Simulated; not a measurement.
An input:

Input:
```yaml
crystal:
  lattice:
    - [-1.8844769523, 1.8844769523, 4.7802948011]
    - [1.8844769523, -1.8844769523, 4.7802948011]
    - [1.8844769523, 1.8844769523, -4.7802948011]
  atoms:
    - { symbol: Ti, position: [0.0, 0.0, 0.0] }
    - { symbol: Ti, position: [0.75, 0.25, 0.5] }
    - { symbol: O, position: [0.9573948371, 0.4573948371, 0.5] }
    - { symbol: O, position: [0.2073948371, 0.2073948371, 0.0] }
    - { symbol: O, position: [0.7926051629, 0.7926051629, 0.0] }
    - { symbol: O, position: [0.5426051629, 0.0426051629, 0.5] }
kpoints:
  mp_grid: { grid: [10, 10, 10] }
basis: { xc_grid: 2 }
hamiltonian:
  xc: pbesol
  pseudopotentials: { paw: { folder: ./paw }, kind: paw }
scf:
  occupations: { method: gaussian, width: 0.01 }
relax:
  f_tol: 0.002
  max_steps: 60
  cell: { stress_tol: 0.03 }
output: { eigenvalues: true }
```

Question: How many symmetry operations and irreducible k-points will the run report?

Answer: 16 operations, 102 of 1000 k-points.

Question: With a cutoff of 420 eV, how many plane waves at Γ?

Answer: 1315.

It took around 14 core-seconds (rough) on shared server cores.

Space group I4_1/amd (anatase). Symmetry was held in the PBEsol relaxation. The run is not spin-polarised.

Potentials: the earlier of the program's two PAW sets. The files were generated under PBE; for other functionals the program regenerates the frozen cores, and for LDA and PBEsol the local potential too.

The program is a plane-wave DFT code.
